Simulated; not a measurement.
Input file for the unnamed code:

Unnamed-code input:
```yaml
crystal:
  lattice:
    - [5.1766655499, 0.0, 0.0]
    - [-2.588332775, 4.4831238731, 0.0]
    - [0.0, 0.0, 4.1843900465]
  atoms:
    - { symbol: Ga, position: [0.3333333333, 0.6666666667, 0.75] }
    - { symbol: Ga, position: [0.6666666667, 0.3333333333, 0.25] }
    - { symbol: Cu, position: [0.165267422, 0.3305348439, 0.25] }
    - { symbol: Cu, position: [0.834732578, 0.6694651561, 0.75] }
    - { symbol: Cu, position: [0.834732578, 0.165267422, 0.75] }
    - { symbol: Cu, position: [0.165267422, 0.834732578, 0.25] }
    - { symbol: Cu, position: [0.6694651561, 0.834732578, 0.25] }
    - { symbol: Cu, position: [0.3305348439, 0.165267422, 0.75] }
kpoints:
  mp_grid: { grid: [9, 9, 10] }
hamiltonian:
  xc: r2scan
  pseudopotentials: { kind: paw }
scf:
  occupations: { method: gaussian, width: 0.1 }
relax:
  f_tol: 0.01
  max_steps: 60
  cell: { stress_tol: 0.015 }
output: { eigenvalues: true }
```

Output (shortened):

```
Relaxation: its limit of steps is 60 (relax.max_steps)
Pseudopotentials: kind: paw
Pseudopotential: Ga, paw, valence charge 13
Pseudopotential: Cu, paw, valence charge 19
Functional definition: r2SCAN
Crystal: 8 atoms, lattice volume = 97.110 Å³
Basis set: ecut = 500 eV, 2439 PW (Γ), exchange–correlation on 160×160×128 points (64 copies of the dense FFT grid, shifted against one another)
Bands: 84, of which v1, the nominal top of the filled ones, is band 70 counted from 1 (69 counted from 0)
Symmetry: 24 space group operations
Space group: P63/mmc (ITA 194), of the structure as read, at distance tolerance 4.6e-5 Å
k-points: 72 of 810
PAW frozen core: Ga, regenerated for the run's functional
PAW frozen core: Cu, regenerated for the run's functional
Initial wavefunctions: pseudopotential atomic-orbital guess
Eigensolver: davidson
Functional: x = r2scan, c = r2scan; τ floored in thin density (d = 2e-4 eV/Å³)
all-band conjugate gradients solve this SCF's bands
SCF 1 converged in 9 iterations: F = -47368.807006 eV  dr2 = 1.04e-8
relax step   1: F+E_penalty+E_count = -47368.80700595 eV  Δ(F+E_penalty+E_count) = +0.000e0 eV  max|allowed force component| = 7.214e-4 eV/Å  Δτ_max = 0.0000 Å  P = -0.012 GPa  Ω = 97.110 Å³  (9 SCF iters, dr2 threshold 1.00e-7 eV, accepted)
density extrapolation: transplant  |δρ|_rms = 6.179e-2 e/Å³  SAD shift = 1.773e-3 e/Å³
Crystal: 8 atoms, lattice volume = 97.103 Å³
Initial density: handed on by an earlier stage of this run
Initial wavefunctions: those handed on with the density
SCF 2 converged in 4 iterations: F = -47368.807066 eV  dr2 = 2.38e-8
relax step   2: F+E_penalty+E_count = -47368.80706626 eV  Δ(F+E_penalty+E_count) = -6.030e-5 eV  max|allowed force component| = 4.714e-4 eV/Å  Δτ_max = 0.0000 Å  P = -0.005 GPa  Ω = 97.103 Å³  energy of the carried Pulay correction = +3.400e-6 eV  (4 SCF …
density extrapolation: transplant  |δρ|_rms = 6.179e-2 e/Å³  SAD shift = 3.140e-3 e/Å³
Crystal: 8 atoms, lattice volume = 97.103 Å³
SCF 3 converged in 4 iterations: F = -47368.807106 eV  dr2 = 2.11e-8
relax step   3: F+E_penalty+E_count = -47368.80710552 eV  Δ(F+E_penalty+E_count) = -3.927e-5 eV  max|allowed force component| = 2.557e-5 eV/Å  Δτ_max = 0.0000 Å  P = -0.008 GPa  Ω = 97.103 Å³  energy of the carried Pulay correction = +3.436e-6 eV  (4 SCF …
Crystal: 8 atoms, lattice volume = 97.103 Å³
Initial wavefunctions: pseudopotential atomic-orbital guess (no wavefunctions were taken with the density)
SCF 4 converged in 6 iterations: F = -47368.807100 eV  dr2 = 4.78e-12
relax step   4: F+E_penalty+E_count = -47368.80709988 eV  Δ(F+E_penalty+E_count) = +5.639e-6 eV  max|allowed force component| = 3.789e-5 eV/Å  Δτ_max = 0.0000 Å  P = -0.008 GPa  Ω = 97.103 Å³  stress off target by 8.29e-3 GPa  SCF on the basis re-selected at …
SCF converged after 6 iterations
Free energy (F): -47368.807100 eV
Harris-Foulkes:  -47368.807100 eV  (|F-HF|=2.18e-11)
Internal energy: -47368.796215 eV  (E = F + TS)
E sigma→0 (E₀):  -47368.801657 eV
Entropy (-TS):   -0.010885 eV (-1.361 meV/atom)
Fermi energy:    16.382059 eV
--- Per-component energies (eV) ---
  E_band       = -2304.268926
  E_kinetic    = 2031.760694
  E_local      = -28102.900109  (includes V_loc(G=0)·N_el)
  E_nonlocal   = 3227.402123
  E_hartree    = 12574.453803
  E_xc         = -629.845773
  E_vxc        = -871.323089  (∫ρ·V_xc dr)
  E_paw        = -14077.572984  (= ΣΔE_a)
  E_vpaw       = -3798.847683  (= ΣTr[D̂ρ^β])
  E_aug_tail   = 0.000763  (compensation charges beyond the density's cutoff)
  E_vtau       = 60.730940  (kinetic-family band-sum trace: ∫τ·v_τ [+ j·A + Jᵃ·Aᵃ] dr)
  E_ewald      = -22388.981945
  E_core_change = -3.112788  (= ΣΔE_core)
  E_smearing   = -0.010885  (= −TS)
  E_closure    =  0.000000  (closes the sum)
  Σ components = -47368.807100   (vs F -47368.807100, Δ=0.00e0)
--- Forces (eV/Å), atoms counted from 1 ---
  atom   1  Ga     0.00000000     0.00000000     0.00000000
  atom   2  Ga     0.00000000     0.00000000     0.00000000
  atom   3  Cu     0.00000000     0.00003789     0.00000000
  atom   4  Cu     0.00000000    -0.00003789     0.00000000
  atom   5  Cu    -0.00003282     0.00001895     0.00000000
  atom   6  Cu     0.00003282    -0.00001895     0.00000000
  atom   7  Cu    -0.00003282    -0.00001895     0.00000000
  atom   8  Cu     0.00003282     0.00001895     0.00000000
  max |Σ_I F_I| component: 5.78e-18 eV/Å
--- Stress (GPa, compression-positive) ---
       -0.008287       0.000000       0.000000
        0.000000      -0.008287       0.000000
        0.000000       0.000000      -0.007317
  P = ⅓ Tr σ = -0.0080 GPa (-0.080 kbar)
  The stress holds the Pulay correction. Without it, at fixed plane waves, as pw.x and ABINIT print it: P = -0.0928 GPa
  The stress includes an estimate of the error left by incomplete SCF convergence (largest component  0.0000 GPa …
--- Band table (eV; the first three rows and the last of 72) ---
  k-point 0: bands = ["-100.4921", "-100.4840", "-100.4840", "-100.4833", "-100.4796", "-100.4796", "-56.3541", "-56.3426", "-56.3426", "-56.3338", "-56.3338", "-56.3294", "-56.3294", "-56.3258", "-56.3223", "-56.3107", "-56.2975", "-56.2947", "-56.2947", …
  k-point 1: bands = ["-100.4919", "-100.4839", "-100.4839", "-100.4835", "-100.4797", "-100.4797", "-56.3528", "-56.3452", "-56.3452", "-56.3352", "-56.3352", "-56.3259", "-56.3257", "-56.3257", "-56.3217", "-56.3106", "-56.2982", "-56.2943", "-56.2943", …
  k-point 2: bands = ["-100.4913", "-100.4841", "-100.4836", "-100.4836", "-100.4800", "-100.4800", "-56.3492", "-56.3491", "-56.3491", "-56.3388", "-56.3388", "-56.3263", "-56.3200", "-56.3187", "-56.3187", "-56.3102", "-56.2999", "-56.2937", "-56.2937", …
  k-point 71: bands = ["-100.4851", "-100.4851", "-100.4844", "-100.4844", "-100.4818", "-100.4818", "-56.3484", "-56.3484", "-56.3420", "-56.3420", "-56.3254", "-56.3254", "-56.3192", "-56.3192", "-56.3016", "-56.3016", "-56.2957", "-56.2957", "-56.2841", …
  band table: 84 of 84 bands, residual norms ≤ 1.0e-3 eV
--- Relaxed structure (3 steps of the walk, 3 accepted, 1 SCFs on fresh bases) ---
  F+E_penalty+E_count = -47368.80709988 eV   max|allowed force component| = 3.789e-5 eV/Å   (the final SCF, on the basis selected at the relaxed cell)
to start a new deck from the relaxed geometry:
  cell:  # Å, volume = 97.1034 Å³
    - [5.173497945206853, 2.884981332045648e-11, 0.0]
    - [-2.5867489726284107, 4.4803806469613034, 0.0]
    - [0.0, 0.0, 4.189238521225983]
  atoms:
    - { symbol: Ga, position: [0.33333333333333337, 0.6666666666666667, 0.75] }
    - { symbol: Ga, position: [0.6666666666666667, 0.3333333333333333, 0.25] }
    - { symbol: Cu, position: [0.1652657579008046, 0.3305315158016092, 0.25] }
    - { symbol: Cu, position: [0.8347342420991954, 0.6694684841983908, 0.75] }
    - { symbol: Cu, position: [0.8347342420991954, 0.16526575790080467, 0.75] }
    - { symbol: Cu, position: [0.16526575790080467, 0.8347342420991953, 0.25] }
    - { symbol: Cu, position: [0.6694684841983907, 0.8347342420991953, 0.25] }
    - { symbol: Cu, position: [0.33053151580160933, 0.16526575790080467, 0.75] }
```

Cost: about 4 core-minutes (a rough figure) on shared cores.

Space group P6_3/mmc. The first step of the workflow began from a Materials Project structure, measured or hypothetical; the Crystallography Open Database copy checked does not list it. With Ga and Cu taken as one species the structure is close to simple hcp, with a smaller repeat cell and the same space-group type, so it may be an ordered model of a mixed-site phase. Whether it is the stable phase at ambient conditions was not checked. The r²SCAN relaxation kept the symmetry of its start; its stability against distortions is not shown here. No spin polarisation was allowed. Spin–orbit coupling is left out wherever it is not named.

Potentials: the later of the program's two PAW sets.

The unnamed code is a plane-wave DFT program.
